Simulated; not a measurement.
Starting cell, CsPbF$_{3}$ (cubic perovskite):

```yaml
crystal:
  lattice:
    - [4.83343, 0.00000, 0.00000]
    - [0.00000, 4.83343, 0.00000]
    - [0.00000, 0.00000, 4.83343]
  atoms:
    - { symbol: Cs, position: [0.50000, 0.50000, 0.50000] }
    - { symbol: Pb, position: [0.00000, 0.00000, 0.00000] }
    - { symbol: F, position: [0.00000, 0.50000, 0.00000] }
    - { symbol: F, position: [0.50000, 0.00000, 0.00000] }
    - { symbol: F, position: [0.00000, 0.00000, 0.50000] }
```

In this cell atom 1 (Cs, nearest neighbour F at 3.418 Å; its periodic images, 4.8 Å or more away, move with it) is moved by u·(1.000, 0.000, 0.000) + v·(0.000, 1.000, 0.000); the rest is frozen.

Method: r2SCAN (plane waves to 500 eV, PAW, scalar-relativistic). k mesh 6×6×6 (Γ-centred), Fermi-Dirac smearing 0.05 eV. Points where atoms come too close for the PAW data are left out (x in tables, blank in figures). Fu and Fv are the components of the force on the atom. CsPbF3 was relaxed with its symmetry unable to fall. Spin-orbit coupling is left out, though Pb is heavy.

```json
[
 {"Fv (eV/Å)": "v = -1.130", "u = -1.130": "x", "u = -0.753": "x", "u = -0.377": "2.17", "u = 0.000": "1.52", "u = 0.377": "2.17", "u = 0.753": "x", "u = 1.130": "x"},
 {"Fv (eV/Å)": "v = -0.753", "u = -1.130": "x", "u = -0.753": "(withheld)", "u = -0.377": "(withheld)", "u = 0.000": "0.78", "u = 0.377": "(withheld)", "u = 0.753": "(withheld)", "u = 1.130": "x"},
 {"Fv (eV/Å)": "v = -0.377", "u = -1.130": "1.97", "u = -0.753": "0.91", "u = -0.377": "0.41", "u = 0.000": "0.28", "u = 0.377": "0.41", "u = 0.753": "0.91", "u = 1.130": "1.97"},
 {"Fv (eV/Å)": "v = 0.000", "u = -1.130": "0.00", "u = -0.753": "0.00", "u = -0.377": "0.00", "u = 0.000": "0.00", "u = 0.377": "0.00", "u = 0.753": "0.00", "u = 1.130": "0.00"},
 {"Fv (eV/Å)": "v = 0.377", "u = -1.130": "-1.97", "u = -0.753": "-0.91", "u = -0.377": "-0.41", "u = 0.000": "-0.28", "u = 0.377": "-0.41", "u = 0.753": "-0.91", "u = 1.130": "-1.97"},
 {"Fv (eV/Å)": "v = 0.753", "u = -1.130": "x", "u = -0.753": "(withheld)", "u = -0.377": "(withheld)", "u = 0.000": "-0.78", "u = 0.377": "(withheld)", "u = 0.753": "(withheld)", "u = 1.130": "x"},
 {"Fv (eV/Å)": "v = 1.130", "u = -1.130": "x", "u = -0.753": "x", "u = -0.377": "-2.17", "u = 0.000": "-1.52", "u = 0.377": "-2.17", "u = 0.753": "x", "u = 1.130": "x"}
]
```

Question: Fill in the missing entries.

Answer: 
- v = -0.753, u = -0.753: 2.46
- v = -0.753, u = -0.377: 1.12
- v = -0.753, u = 0.377: 1.12
- v = -0.753, u = 0.753: 2.46
- v = 0.753, u = -0.753: -2.46
- v = 0.753, u = -0.377: -1.12
- v = 0.753, u = 0.377: -1.12
- v = 0.753, u = 0.753: -2.46

(For displaced atoms, the force is minus the slope of the energy, and its curvature is a force constant, which sets phonon frequencies.)
